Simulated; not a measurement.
TiS2:
```cif
data_S2Ti
_chemical_formula_sum 'Ti1 S2'
_space_group_name_H-M_alt 'P 1'
_space_group_IT_number 1
_cell_length_a 3.41480
_cell_length_b 3.41480
_cell_length_c 5.78908
_cell_angle_alpha 90.000
_cell_angle_beta 90.000
_cell_angle_gamma 120.000
loop_
_space_group_symop_operation_xyz
  'x, y, z'
loop_
_atom_site_label
_atom_site_type_symbol
_atom_site_fract_x
_atom_site_fract_y
_atom_site_fract_z
_atom_site_occupancy
Ti1 Ti 0.00000 0.00000 0.00000 1
S1 S 0.33333 0.66667 0.24213 1
S2 S 0.66667 0.33333 0.75787 1
```

Relaxed with r²SCAN+D4.

Task: Which orbitals make up the states near the band edges in plane-wave PAW r²SCAN+D4?

Result: Top 1 eV of the valence band: S 3p 85 %, Ti 3d 13 %. Bottom 1 eV of the conduction band: Ti 3d 81 %, S 3p 15 %. Projections are on Löwdin-orthogonalised atomic valence shells; empty p or d shells of many metals are not among them.

Task: Tabulate the density of states.

Result: States/eV per cell of 3 atoms, in 0.25 eV bins, energy from the valence-band maximum.

```
E (eV)  total  S 3p  Ti 3d  S 3s
------  -----  ----  -----  ----
-7.85    0.00  0.00   0.00  0.00
-7.60    0.00  0.00   0.00  0.00
-7.35    0.00  0.00   0.00  0.00
-7.10    0.00  0.00   0.00  0.00
-6.85    0.00  0.00   0.00  0.00
-6.60    0.00  0.00   0.00  0.00
-6.35    0.00  0.00   0.00  0.00
-6.10    0.00  0.00   0.00  0.00
-5.85    0.00  0.00   0.00  0.00
-5.60    0.00  0.00   0.00  0.00
-5.35    0.82  0.56   0.14  0.01
-5.10    1.30  0.92   0.22  0.03
-4.85    1.84  1.32   0.32  0.04
-4.60    3.41  2.59   0.58  0.06
-4.35    3.38  2.63   0.55  0.07
-4.10    2.29  1.76   0.34  0.08
-3.85    1.52  1.08   0.27  0.07
-3.60    2.12  1.44   0.50  0.08
-3.35    2.06  1.46   0.49  0.03
-3.10    4.89  3.20   1.52  0.06
-2.85    6.36  4.12   2.03  0.10
-2.60    2.09  1.48   0.48  0.07
-2.35    2.37  1.81   0.42  0.07
-2.10    2.25  1.81   0.32  0.05
-1.85    2.64  2.19   0.33  0.05
-1.60    2.87  2.43   0.33  0.04
-1.35    2.16  1.82   0.27  0.03
-1.10    1.37  1.14   0.19  0.02
-0.85    0.97  0.81   0.14  0.01
-0.60    0.72  0.61   0.10  0.01
-0.35    0.47  0.42   0.05  0.00
-0.10    0.09  0.09   0.00  0.00
0.15     0.05  0.01   0.04  0.00
0.40     0.95  0.15   0.75  0.02
0.65     2.11  0.32   1.69  0.03
0.90     3.41  0.48   2.81  0.03
1.15     1.90  0.31   1.54  0.00
1.40     1.42  0.34   1.05  0.00
1.65     6.00  0.89   5.03  0.01
1.90     4.90  0.72   4.06  0.02
2.15     3.23  0.53   2.61  0.01
2.40     0.00  0.00   0.00  0.00
2.65     0.00  0.00   0.00  0.00
2.90     0.42  0.13   0.26  0.02
3.15     3.31  1.08   1.94  0.12
3.40     3.74  1.41   2.06  0.09
3.65     3.65  1.48   1.95  0.09
3.90     3.19  1.12   1.76  0.16
4.15     1.43  0.47   0.80  0.09
4.40     0.26  0.08   0.15  0.02
4.65     0.00  0.00   0.00  0.00
4.90     0.00  0.00   0.00  0.00
```

Space group P-3m1 (CdI2 type). Symmetry was held in the r²SCAN+D4 relaxation; phonons on a q-mesh show no instability. No spin polarisation was allowed.

Potentials: the later of the program's two PAW sets.
